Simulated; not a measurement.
Geometry optimisation: input, command and trajectory.

```yaml
crystal:
  lattice:
    - [6.4579906434, 0.0, 0.0]
    - [0.0, 6.4579906434, 0.0]
    - [0.0, 0.0, 7.8668279295]
  atoms:
    - { symbol: Zr, position: [0.25, 0.25, 1.1654255949] }
    - { symbol: Si, position: [0.75, 0.25, 0.8345744051] }
    - { symbol: Si, position: [0.25, 0.75, 0.8345744051] }
    - { symbol: Si, position: [0.5, 0.5, 0.3345744051] }
    - { symbol: Si, position: [0.75, 0.75, 0.8345744051] }
    - { symbol: Si, position: [0.0, 0.5, 0.3345744051] }
    - { symbol: Si, position: [0.5, 0.0, 0.3345744051] }
    - { symbol: Si, position: [0.0, 0.0, 0.3345744051] }
    - { symbol: Si, position: [0.75, 0.25, 0.1654255949] }
    - { symbol: Si, position: [0.25, 0.75, 0.1654255949] }
    - { symbol: Si, position: [0.5, 0.5, 0.6654255949] }
    - { symbol: Si, position: [0.75, 0.75, 0.1654255949] }
    - { symbol: Si, position: [0.0, 0.5, 0.6654255949] }
    - { symbol: Si, position: [0.5, 0.0, 0.6654255949] }
    - { symbol: Si, position: [0.0, 0.0, 0.6654255949] }
    - { symbol: W, position: [0.0, 0.0, 0.0] }
    - { symbol: W, position: [0.5, 0.0, 0.0] }
    - { symbol: W, position: [0.0, 0.5, 0.0] }
    - { symbol: W, position: [0.25, 0.25, 0.5] }
    - { symbol: W, position: [0.5, 0.5, 0.0] }
    - { symbol: W, position: [0.75, 0.25, 0.5] }
    - { symbol: W, position: [0.25, 0.75, 0.5] }
    - { symbol: W, position: [0.75, 0.75, 0.5] }
basis:
  ecutwfc: 420
  xc_grid: 2
kpoints:
  mp_grid: { grid: [4, 4, 3], shift: [0.5, 0.5, 0.0] }
hamiltonian:
  xc: pbe
scf:
  occupations: { method: gaussian, width: 0.1 }
output:
  forces: true
  stress: false
  eigenvalues: true
  write_density: true
  write_potential: true
  elf: true
  volumetric_format: npy
relax:
  adjacent_minimum: "off"
  f_tol: 0.02
  max_steps: 60
```

```bash
dft run input.yaml --threads 4 --pin off --max-ram 10240MiB --backend cpu --events-out ev --progress --plain --runs-dir out
```

The calculation used an electronic-structure code, DFT PBE, scalar-relativistic, plane waves, PAW.

The cell holds a point defect: Zr after trading places with the vacancy, neutral.

Of 7 frames 6 are shown, positions in Å and forces in eV/Å; the SCF threshold varies from step to step. The mark taken_back stands on steps that the optimiser undid.

```xyz
23
Lattice="6.4580 0.0000 0.0000 0.0000 6.4580 0.0000 0.0000 0.0000 7.8668" Properties=species:S:1:pos:R:3:forces:R:3 pbc="T T T" step=1 free_energy_over_end_meV_per_atom=38.55
Zr    1.6145    1.6145    9.1682    0.0000    0.0000   -0.3990
Si    4.8435    1.6145    6.5655    0.0000    0.0000   -0.1108
Si    1.6145    4.8435    6.5655    0.0000    0.0000   -0.1108
Si    3.2290    3.2290    2.6320    0.7054    0.7054    0.3428
Si    4.8435    4.8435    6.5655    0.0000    0.0000    0.4170
Si    0.0000    3.2290    2.6320   -0.7054    0.7054    0.3428
Si    3.2290    0.0000    2.6320    0.7054   -0.7054    0.3428
Si    0.0000    0.0000    2.6320   -0.7054   -0.7054    0.3428
Si    4.8435    1.6145    1.3014    0.0000    0.0000   -0.1322
Si    1.6145    4.8435    1.3014    0.0000    0.0000   -0.1322
Si    3.2290    3.2290    5.2348   -0.3168   -0.3168    0.5451
Si    4.8435    4.8435    1.3014    0.0000    0.0000   -0.1245
Si    0.0000    3.2290    5.2348    0.3168   -0.3168    0.5451
Si    3.2290    0.0000    5.2348   -0.3168    0.3168    0.5451
Si    0.0000    0.0000    5.2348    0.3168    0.3168    0.5451
W     0.0000    0.0000    0.0000   -1.6830   -1.6830   -0.9157
W     3.2290    0.0000    0.0000    1.6830   -1.6830   -0.9157
W     0.0000    3.2290    0.0000   -1.6830    1.6830   -0.9157
W     1.6145    1.6145    3.9334    0.0000    0.0000    0.8448
W     3.2290    3.2290    0.0000    1.6830    1.6830   -0.9157
W     4.8435    1.6145    3.9334    0.0000    0.0000   -0.0426
W     1.6145    4.8435    3.9334    0.0000    0.0000   -0.0426
W     4.8435    4.8435    3.9334    0.0000    0.0000   -0.0558
23
Lattice="6.4580 0.0000 0.0000 0.0000 6.4580 0.0000 0.0000 0.0000 7.8668" Properties=species:S:1:pos:R:3:forces:R:3 pbc="T T T" step=2 free_energy_over_end_meV_per_atom=16.77
Zr    1.6145    1.6145    9.0942    0.0000    0.0000   -0.4545
Si    4.8435    1.6145    6.5561    0.0000    0.0000   -0.1173
Si    1.6145    4.8435    6.5561    0.0000    0.0000   -0.1173
Si    3.2733    3.2733    2.6509    0.0290    0.0290    0.0794
Si    4.8435    4.8435    6.5363    0.0000    0.0000   -1.2389
Si   -0.0443    3.2733    2.6509   -0.0290    0.0290    0.0794
Si    3.2733   -0.0443    2.6509    0.0290   -0.0290    0.0794
Si   -0.0443   -0.0443    2.6509   -0.0290   -0.0290    0.0794
Si    4.8435    1.6145    1.2885    0.0000    0.0000   -0.0768
Si    1.6145    4.8435    1.2885    0.0000    0.0000   -0.0768
Si    3.2039    3.2039    5.2675   -0.1324   -0.1324    0.2193
Si    4.8435    4.8435    1.3267    0.0000    0.0000    0.8677
Si    0.0251    3.2039    5.2675    0.1324   -0.1324    0.2193
Si    3.2039    0.0251    5.2675   -0.1324    0.1324    0.2193
Si    0.0251    0.0251    5.2675    0.1324    0.1324    0.2193
W    -0.1362   -0.1362   -0.0383    1.4818    1.4818    0.3416
W     3.3652   -0.1362   -0.0383   -1.4818    1.4818    0.3416
W    -0.1362    3.3652   -0.0383    1.4818   -1.4818    0.3416
W     1.6145    1.6145    3.9565    0.0000    0.0000   -0.7170
W     3.3652    3.3652   -0.0383   -1.4818   -1.4818    0.3416
W     4.8435    1.6145    3.9389    0.0000    0.0000   -0.0320
W     1.6145    4.8435    3.9389    0.0000    0.0000   -0.0320
W     4.8435    4.8435    3.9686    0.0000    0.0000   -0.5661
23
Lattice="6.4580 0.0000 0.0000 0.0000 6.4580 0.0000 0.0000 0.0000 7.8668" Properties=species:S:1:pos:R:3:forces:R:3 pbc="T T T" step=3 free_energy_over_end_meV_per_atom=2.06
Zr    1.6145    1.6145    9.0614    0.0000    0.0000    0.6064
Si    4.8435    1.6145    6.5565    0.0000    0.0000   -0.0313
Si    1.6145    4.8435    6.5565    0.0000    0.0000   -0.0313
Si    3.2738    3.2738    2.6523   -0.0371   -0.0371    0.0018
Si    4.8435    4.8435    6.5440    0.0000    0.0000   -0.4136
Si   -0.0448    3.2738    2.6523    0.0371   -0.0371    0.0018
Si    3.2738   -0.0448    2.6523   -0.0371    0.0371    0.0018
Si   -0.0448   -0.0448    2.6523    0.0371    0.0371    0.0018
Si    4.8435    1.6145    1.2917    0.0000    0.0000   -0.0751
Si    1.6145    4.8435    1.2917    0.0000    0.0000   -0.0751
Si    3.1935    3.1935    5.2707   -0.1425   -0.1425    0.1678
Si    4.8435    4.8435    1.3202    0.0000    0.0000    0.2872
Si    0.0355    3.1935    5.2707    0.1425   -0.1425    0.1678
Si    3.1935    0.0355    5.2707   -0.1425    0.1425    0.1678
Si    0.0355    0.0355    5.2707    0.1425    0.1425    0.1678
W    -0.0860   -0.0860   -0.0266    0.0977    0.0977   -0.1355
W     3.3150   -0.0860   -0.0266   -0.0977    0.0977   -0.1355
W    -0.0860    3.3150   -0.0266    0.0977   -0.0977   -0.1355
W     1.6145    1.6145    3.9130    0.0000    0.0000    0.0042
W     3.3150    3.3150   -0.0266   -0.0977   -0.0977   -0.1355
W     4.8435    1.6145    3.9412    0.0000    0.0000   -0.0652
W     1.6145    4.8435    3.9412    0.0000    0.0000   -0.0652
W     4.8435    4.8435    3.9665    0.0000    0.0000   -0.2775
23
Lattice="6.4580 0.0000 0.0000 0.0000 6.4580 0.0000 0.0000 0.0000 7.8668" Properties=species:S:1:pos:R:3:forces:R:3 pbc="T T T" step=4 free_energy_over_end_meV_per_atom=3.08 taken_back
Zr    1.6145    1.6145    9.0993    0.0000    0.0000   -0.0498
Si    4.8435    1.6145    6.5422    0.0000    0.0000    0.0587
Si    1.6145    4.8435    6.5422    0.0000    0.0000    0.0587
Si    3.2717    3.2717    2.6653    0.0800    0.0800   -0.0411
Si    4.8435    4.8435    6.4535    0.0000    0.0000    0.5475
Si   -0.0428    3.2717    2.6653   -0.0800    0.0800   -0.0411
Si    3.2717   -0.0428    2.6653    0.0800   -0.0800   -0.0411
Si   -0.0428   -0.0428    2.6653   -0.0800   -0.0800   -0.0411
Si    4.8435    1.6145    1.2657    0.0000    0.0000    0.1955
Si    1.6145    4.8435    1.2657    0.0000    0.0000    0.1955
Si    3.1379    3.1379    5.3116    0.1723    0.1723   -0.3044
Si    4.8435    4.8435    1.3345    0.0000    0.0000   -0.2858
Si    0.0911    3.1379    5.3116   -0.1723    0.1723   -0.3044
Si    3.1379    0.0911    5.3116    0.1723   -0.1723   -0.3044
Si    0.0911    0.0911    5.3116   -0.1723   -0.1723   -0.3044
W    -0.0822   -0.0822   -0.0396   -0.0495   -0.0495    0.0618
W     3.3112   -0.0822   -0.0396    0.0495   -0.0495    0.0618
W    -0.0822    3.3112   -0.0396   -0.0495    0.0495    0.0618
W     1.6145    1.6145    3.9169    0.0000    0.0000    0.0164
W     3.3112    3.3112   -0.0396    0.0495    0.0495    0.0618
W     4.8435    1.6145    3.9392    0.0000    0.0000   -0.0165
W     1.6145    4.8435    3.9392    0.0000    0.0000   -0.0165
W     4.8435    4.8435    3.9220    0.0000    0.0000    0.4313
23
Lattice="6.4580 0.0000 0.0000 0.0000 6.4580 0.0000 0.0000 0.0000 7.8668" Properties=species:S:1:pos:R:3:forces:R:3 pbc="T T T" step=5 free_energy_over_end_meV_per_atom=0.04
Zr    1.6145    1.6145    9.1066    0.0000    0.0000    0.1020
Si    4.8435    1.6145    6.5495    0.0000    0.0000    0.0024
Si    1.6145    4.8435    6.5495    0.0000    0.0000    0.0024
Si    3.2802    3.2802    2.6555   -0.0217   -0.0217   -0.0042
Si    4.8435    4.8435    6.5137    0.0000    0.0000   -0.0366
Si   -0.0512    3.2802    2.6555    0.0217   -0.0217   -0.0042
Si    3.2802   -0.0512    2.6555   -0.0217    0.0217   -0.0042
Si   -0.0512   -0.0512    2.6555    0.0217    0.0217   -0.0042
Si    4.8435    1.6145    1.2833    0.0000    0.0000   -0.0246
Si    1.6145    4.8435    1.2833    0.0000    0.0000   -0.0246
Si    3.1733    3.1733    5.2816   -0.0167   -0.0167    0.0392
Si    4.8435    4.8435    1.3198    0.0000    0.0000    0.0072
Si    0.0557    3.1733    5.2816    0.0167   -0.0167    0.0392
Si    3.1733    0.0557    5.2816   -0.0167    0.0167    0.0392
Si    0.0557    0.0557    5.2816    0.0167    0.0167    0.0392
W    -0.0801   -0.0801   -0.0336    0.0094    0.0094   -0.0092
W     3.3091   -0.0801   -0.0336   -0.0094    0.0094   -0.0092
W    -0.0801    3.3091   -0.0336    0.0094   -0.0094   -0.0092
W     1.6145    1.6145    3.9249    0.0000    0.0000   -0.0824
W     3.3091    3.3091   -0.0336   -0.0094   -0.0094   -0.0092
W     4.8435    1.6145    3.9364    0.0000    0.0000   -0.0166
W     1.6145    4.8435    3.9364    0.0000    0.0000   -0.0166
W     4.8435    4.8435    3.9523    0.0000    0.0000   -0.0161
23
Lattice="6.4580 0.0000 0.0000 0.0000 6.4580 0.0000 0.0000 0.0000 7.8668" Properties=species:S:1:pos:R:3:forces:R:3 pbc="T T T" step=7 free_energy_over_end_meV_per_atom=0.00
Zr    1.6145    1.6145    9.1122    0.0000    0.0000   -0.0090
Si    4.8435    1.6145    6.5489    0.0000    0.0000    0.0016
Si    1.6145    4.8435    6.5489    0.0000    0.0000    0.0016
Si    3.2799    3.2799    2.6557    0.0012    0.0012    0.0006
Si    4.8435    4.8435    6.5107    0.0000    0.0000    0.0009
Si   -0.0509    3.2799    2.6557   -0.0012    0.0012    0.0006
Si    3.2799   -0.0509    2.6557    0.0012   -0.0012    0.0006
Si   -0.0509   -0.0509    2.6557   -0.0012   -0.0012    0.0006
Si    4.8435    1.6145    1.2811    0.0000    0.0000   -0.0016
Si    1.6145    4.8435    1.2811    0.0000    0.0000   -0.0016
Si    3.1701    3.1701    5.2843   -0.0006   -0.0006   -0.0014
Si    4.8435    4.8435    1.3196    0.0000    0.0000   -0.0075
Si    0.0589    3.1701    5.2843    0.0006   -0.0006   -0.0014
Si    3.1701    0.0589    5.2843   -0.0006    0.0006   -0.0014
Si    0.0589    0.0589    5.2843    0.0006    0.0006   -0.0014
W    -0.0795   -0.0795   -0.0341    0.0013    0.0013    0.0005
W     3.3085   -0.0795   -0.0341   -0.0013    0.0013    0.0005
W    -0.0795    3.3085   -0.0341    0.0013   -0.0013    0.0005
W     1.6145    1.6145    3.9210    0.0000    0.0000    0.0140
W     3.3085    3.3085   -0.0341   -0.0013   -0.0013    0.0005
W     4.8435    1.6145    3.9353    0.0000    0.0000    0.0074
W     1.6145    4.8435    3.9353    0.0000    0.0000    0.0074
W     4.8435    4.8435    3.9517    0.0000    0.0000   -0.0118
```

Time: 65 s on 4 threads of Arm Neoverse V2, on a shared host, peak memory 1 GiB.

Spin–orbit coupling is left out, which can shift energies with elements as heavy as these.